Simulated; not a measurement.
Input:

Input:
```yaml
crystal:
  lattice:
    - [4.5778405875, 0.0, 0.0]
    - [0.0, 4.9091886616, 0.0]
    - [0.0, 0.0, 33.0]
  periodic: [true, true, false]
  atoms:
    - { symbol: Bi, position: [0.0, 0.0214920183, 0.5529981253] }
    - { symbol: Bi, position: [0.5, 0.5214920183, 0.4470018747] }
    - { symbol: Bi, position: [0.5, 0.5983679817, 0.5380420057] }
    - { symbol: Bi, position: [0.0, 0.0983679817, 0.4619579943] }
kpoints:
  mp_grid: { grid: [8, 8, 1] }
basis: { xc_grid: 2 }
hamiltonian:
  xc: pbe
  pseudopotentials: { kind: paw }
scf:
  occupations: { method: gaussian, width: 0.005 }
relax:
  f_tol: 0.005
  max_steps: 150
output:
  eigenvalues: true
  stress: true
  write_potential: true
  volumetric_format: []
```

Output (shortened):

```
WARN output.stress: scf.convergence.dr2_threshold = 2.5e-8 eV (the default of a walk held to its f_tol) is looser than the 4e-10 eV advised for a printed …
Pseudopotential: Bi, paw, valence charge 15
Functional definition: PBE
Crystal: 4 atoms, lattice volume = 741.625 Å³
Basis set: ecut = 420 eV, 14489 PW (Γ), exchange–correlation on 64×72×450 points (8 copies of the dense FFT grid, shifted against one another)
Bands: 36, of which v1, the nominal top of the filled ones, is band 30 counted from 1 (29 counted from 0)
Symmetry: 4 space group operations
Space group: Pmn21 (ITA 31), of the structure as read, at distance tolerance 9.1e-5 Å
k-points: 25 of 64 (time reversal used)
SCF iter   1: F=—  HF=-49585.788322 eV  |F-HF|=—  |Δ(HF+E_count)|=         —  Δρ=8.56e-4  dr2=1.52e-2  ethr=1.77e-3  ⟨swp⟩=16.5  Hψ=6293  notcnv=0
preconditioner: auto → Resta (q_TF=auto, 1.794 Å⁻¹)
SCF iter   2: F=—  HF=-49585.786569 eV  |F-HF|=—  |Δ(HF+E_count)|=   1.75e-3  Δρ=3.86e-4  dr2=2.82e-3  ethr=2.53e-5  ⟨swp⟩=4.6  Hψ=2105  notcnv=0  defer=41
SCF iter   3: F=—  HF=-49585.786767 eV  |F-HF|=—  |Δ(HF+E_count)|=   1.98e-4  Δρ=2.40e-4  dr2=1.11e-3  ethr=4.70e-6  ⟨swp⟩=5.0  Hψ=2032  notcnv=0  defer=41
SCF iter   4: F=—  HF=-49585.786737 eV  |F-HF|=—  |Δ(HF+E_count)|=   3.05e-5  Δρ=8.48e-5  dr2=9.95e-5  ethr=1.85e-6  ⟨swp⟩=4.2  Hψ=1969  notcnv=0  defer=41
SCF iter   5: F=—  HF=-49585.786710 eV  |F-HF|=—  |Δ(HF+E_count)|=   2.68e-5  Δρ=2.83e-5  dr2=1.19e-5  ethr=1.66e-7  ⟨swp⟩=3.7  Hψ=1933  notcnv=0  defer=41
iter 6 did not close the SCF: its close was put off until two iterations running show no level that it waits for move by more than its bar …
SCF iter   6: F=-49585.786712 eV  HF=-49585.786711 eV  |F-HF|=7.11e-7  |Δ(HF+E_count)|=   1.12e-6  Δρ=7.60e-6  dr2=4.13e-7  ethr=1.04e-9  ⟨swp⟩=25.1  Hψ=11887  notcnv=0
iter 7 did not close the SCF: its close was put off until two iterations running show no level that it waits for move by more than its bar …
SCF iter   7: F=-49585.786712 eV  HF=-49585.786712 eV  |F-HF|=8.15e-8  |Δ(HF+E_count)|=   7.23e-7  Δρ=1.93e-6  dr2=2.36e-8  ethr=6.89e-10  ⟨swp⟩=13.9  Hψ=9137  notcnv=0
SCF iter   8: F=-49585.786712 eV  HF=-49585.786712 eV  |F-HF|=3.21e-9  |Δ(HF+E_count)|=   8.35e-8  Δρ=4.52e-7  dr2=2.66e-9  ethr=3.94e-11  ⟨swp⟩=11.4  Hψ=7755  notcnv=0
SCF 1 converged in 8 iterations: F = -49585.786712 eV  dr2 = 2.66e-9
relax step   1: F+E_penalty+E_count = -49585.78671169 eV  Δ(F+E_penalty+E_count) = +0.000e0 eV  max|allowed force component| = 6.059e-2 eV/Å  Δτ_max = 0.0000 Å  (8 SCF iters, dr2 threshold 6.25e-7 eV, accepted)
Crystal: 4 atoms, lattice volume = 741.625 Å³
iter 1 solved again at ethr=9.27e-7 eV; its pass at ethr=3.10e-3 eV (dr2=5.56e-4 eV) is discarded
SCF iter   1: F=—  HF=-49585.788455 eV  |F-HF|=—  |Δ(HF+E_count)|=         —  Δρ=3.28e-4  dr2=5.86e-4  ethr=9.27e-7  ⟨swp⟩=5.1  Hψ=3631  notcnv=0  defer=43
preconditioner: auto → Resta (q_TF=auto, 1.794 Å⁻¹)
SCF iter   2: F=—  HF=-49585.788397 eV  |F-HF|=—  |Δ(HF+E_count)|=   5.80e-5  Δρ=1.59e-4  dr2=1.06e-4  ethr=9.27e-7  ⟨swp⟩=2.5  Hψ=1214  notcnv=0  defer=43
SCF iter   3: F=—  HF=-49585.788379 eV  |F-HF|=—  |Δ(HF+E_count)|=   1.72e-5  Δρ=6.63e-5  dr2=7.02e-5  ethr=1.77e-7  ⟨swp⟩=3.8  Hψ=1947  notcnv=0  defer=43
SCF iter   4: F=—  HF=-49585.788369 eV  |F-HF|=—  |Δ(HF+E_count)|=   1.01e-5  Δρ=1.28e-5  dr2=1.47e-6  ethr=1.17e-7  ⟨swp⟩=2.8  Hψ=1280  notcnv=0  defer=43
SCF iter   5: F=-49585.788370 eV  HF=-49585.788370 eV  |F-HF|=6.31e-8  |Δ(HF+E_count)|=   4.23e-7  Δρ=4.37e-6  dr2=1.21e-7  ethr=3.82e-10  ⟨swp⟩=26.9  Hψ=11542  notcnv=0
SCF 2 converged in 5 iterations: F = -49585.788370 eV  dr2 = 1.21e-7
relax step   2: F+E_penalty+E_count = -49585.78836976 eV  Δ(F+E_penalty+E_count) = -1.658e-3 eV  max|allowed force component| = 1.353e-2 eV/Å  Δτ_max = 0.0205 Å  (5 SCF iters, dr2 threshold 2.29e-7 eV, accepted)
Crystal: 4 atoms, lattice volume = 741.625 Å³
SCF iter   1: F=—  HF=-49585.788454 eV  |F-HF|=—  |Δ(HF+E_count)|=         —  Δρ=4.30e-5  dr2=9.70e-6  ethr=2.29e-7  ⟨swp⟩=4.9  Hψ=2746  notcnv=0  defer=40
preconditioner: auto → Resta (q_TF=auto, 1.794 Å⁻¹)
SCF iter   2: F=—  HF=-49585.788426 eV  |F-HF|=—  |Δ(HF+E_count)|=   2.76e-5  Δρ=2.19e-5  dr2=1.96e-6  ethr=1.62e-8  ⟨swp⟩=3.2  Hψ=2045  notcnv=0  defer=40
SCF iter   3: F=—  HF=-49585.788426 eV  |F-HF|=—  |Δ(HF+E_count)|=   2.45e-7  Δρ=7.08e-6  dr2=9.16e-7  ethr=3.26e-9  ⟨swp⟩=4.0  Hψ=1848  notcnv=0  defer=40
SCF iter   4: F=—  HF=-49585.788426 eV  |F-HF|=—  |Δ(HF+E_count)|=   1.28e-7  Δρ=1.74e-6  dr2=4.56e-8  ethr=1.53e-9  ⟨swp⟩=3.1  Hψ=1677  notcnv=0  defer=40
SCF iter   5: F=-49585.788426 eV  HF=-49585.788426 eV  |F-HF|=3.36e-9  |Δ(HF+E_count)|=   3.08e-9  Δρ=6.28e-7  dr2=2.92e-9  ethr=4.17e-11  ⟨swp⟩=21.1  Hψ=9460  notcnv=0
SCF 3 converged in 5 iterations: F = -49585.788426 eV  dr2 = 2.92e-9
relax step   3: F+E_penalty+E_count = -49585.78842613 eV  Δ(F+E_penalty+E_count) = -5.638e-5 eV  max|allowed force component| = 7.129e-3 eV/Å  Δτ_max = 0.0033 Å  (5 SCF iters, accepted)
Crystal: 4 atoms, lattice volume = 741.625 Å³
SCF iter   1: F=—  HF=-49585.788452 eV  |F-HF|=—  |Δ(HF+E_count)|=         —  Δρ=1.22e-5  dr2=5.27e-7  ethr=1.65e-8  ⟨swp⟩=4.2  Hψ=2611  notcnv=0  defer=41
preconditioner: auto → Resta (q_TF=auto, 1.794 Å⁻¹)
SCF iter   2: F=—  HF=-49585.788435 eV  |F-HF|=—  |Δ(HF+E_count)|=   1.63e-5  Δρ=6.25e-6  dr2=1.31e-7  ethr=8.78e-10  ⟨swp⟩=3.4  Hψ=1834  notcnv=0  defer=41
SCF iter   3: F=—  HF=-49585.788435 eV  |F-HF|=—  |Δ(HF+E_count)|=   4.53e-8  Δρ=1.14e-6  dr2=3.75e-8  ethr=2.18e-10  ⟨swp⟩=3.3  Hψ=1795  notcnv=0  defer=41
SCF iter   4: F=-49585.788435 eV  HF=-49585.788435 eV  |F-HF|=4.37e-11  |Δ(HF+E_count)|=   6.18e-9  Δρ=3.42e-7  dr2=1.31e-9  ethr=4.17e-11  ⟨swp⟩=18.6  Hψ=8956  notcnv=0
SCF 4 converged in 4 iterations: F = -49585.788435 eV  dr2 = 1.31e-9
relax step   4: F+E_penalty+E_count = -49585.78843548 eV  Δ(F+E_penalty+E_count) = -9.351e-6 eV  max|allowed force component| = 1.553e-4 eV/Å  Δτ_max = 0.0012 Å  (4 SCF iters, accepted)
the relaxation is at rest under the 4 symmetry operations that the run kept from its start: a minimum is not shown …
SCF converged after 4 iterations
Stability not checked: this state was not tested for a lower state beside it, because too few of the mixer's solves of this state at the end of the SCF gave a …
Free energy (F): -49585.788435 eV
Harris-Foulkes:  -49585.788435 eV  (|F-HF|=4.37e-11)
Internal energy: -49585.788435 eV  (E = F + TS)
E sigma→0 (E₀):  -49585.788435 eV
Fermi energy:    -3.697325 eV
--- Per-component energies (eV) ---
  E_band       = -1240.685870
  E_kinetic    = 1207.821155
  E_local      = -99206.740844  (includes V_loc(G=0)·N_el)
  E_nonlocal   = 2237.356130
  E_hartree    = 48119.685806
  E_xc         = -602.672592
  E_vxc        = -573.691935  (∫ρ·V_xc dr)
  E_paw        = -42653.163378  (= ΣΔE_a)
  E_vpaw       = -1144.804656  (= ΣTr[D̂ρ^β])
  E_aug_tail   = -0.001754  (compensation charges beyond the density's cutoff)
  E_ewald      = 41311.927041
  E_smearing   =  0.000000  (= −TS)
  E_closure    =  0.000000  (closes the sum)
  Σ components = -49585.788435   (vs F -49585.788435, Δ=0.00e0)
  [band-id]    e_kinetic+e_local+e_nonlocal+2·e_hartree+e_vxc+e_vpaw+e_augmentation_tail = -1240.690292   (vs E_band -1240.685870, Δ=-4.42e-3)
--- Forces (eV/Å), atoms counted from 1 ---
  atom   1  Bi     0.00000000    -0.00007285    -0.00013123
  atom   2  Bi     0.00000000    -0.00007285     0.00013123
  atom   3  Bi     0.00000000     0.00007254     0.00015529
  atom   4  Bi     0.00000000     0.00007254    -0.00015529
  max |Σ_I F_I| component: 6.29e-7 eV/Å
--- 2D stress c σ (N/m, compression-positive) ---
       -0.099488       0.000000       0.000000
        0.000000      -0.164993       0.000000
        0.000000       0.000000       0.000000
  P = ½ c Tr σ = -0.1322 N/m
--- Band table (eV; the first three rows and the last of 25) ---
  k-point 0: bands = ["-26.6431", "-26.6315", "-26.6164", "-26.5634", "-26.5219", "-26.5159", "-26.5097", "-26.4968", "-26.4621", "-26.4576", "-26.3753", "-26.3729", "-26.3656", "-26.3346", "-26.3310", "-26.3296", "-26.3134", "-26.2416", "-26.2358", …
  k-point 1: bands = ["-26.6402", "-26.6253", "-26.6119", "-26.5655", "-26.5208", "-26.5129", "-26.5079", "-26.4968", "-26.4653", "-26.4597", "-26.3728", "-26.3677", "-26.3642", "-26.3364", "-26.3332", "-26.3295", "-26.3149", "-26.2477", "-26.2406", …
  k-point 2: bands = ["-26.6319", "-26.6091", "-26.6004", "-26.5733", "-26.5178", "-26.5050", "-26.5042", "-26.4938", "-26.4734", "-26.4651", "-26.3662", "-26.3608", "-26.3584", "-26.3402", "-26.3391", "-26.3284", "-26.3159", "-26.2630", "-26.2574", …
  k-point 24: bands = ["-26.6334", "-26.6334", "-26.5358", "-26.5358", "-26.5029", "-26.5029", "-26.4694", "-26.4694", "-26.4541", "-26.4541", "-26.3787", "-26.3787", "-26.3711", "-26.3711", "-26.3650", "-26.3650", "-26.3248", "-26.3248", "-26.2384", …
  ° read free of the cell's end (the report's vacuum.weakly_bound_levels)
--- Relaxed structure (4 steps of the walk, 4 accepted, 0 SCFs on fresh bases) ---
  F+E_penalty+E_count = -49585.78843548 eV   max|allowed force component| = 1.553e-4 eV/Å
  cell:  # Å, volume = 741.6249 Å³
    - [4.5778405875, 0.0, 0.0]
    - [0.0, 4.9091886616, 0.0]
    - [0.0, 0.0, 33.0]
  atoms:
    - { symbol: Bi, position: [0.0, 0.019903756139861794, 0.552481258010511] }
    - { symbol: Bi, position: [0.5, 0.5199037561398618, 0.4475187419894893] }
    - { symbol: Bi, position: [0.5, 0.5999562438601382, 0.5384380624956675] }
    - { symbol: Bi, position: [0.0, 0.0999562438601382, 0.4615619375043325] }
```

Cost: roughly 5 core-minutes on shared cores.

This run is a variant of the relaxed cell: strain +0 % along x, +1 % along y, atoms relaxed.

The layer was typed in or built on a layer type; whether it exists free-standing was not checked. The strained cell keeps its size and symmetry. Spin–orbit coupling, which is strong in bismuth, was left out: the levels lack its splittings, which are large in the 5d shell.

Potentials: the later of the program's two PAW sets.

The program is a plane-wave DFT code.
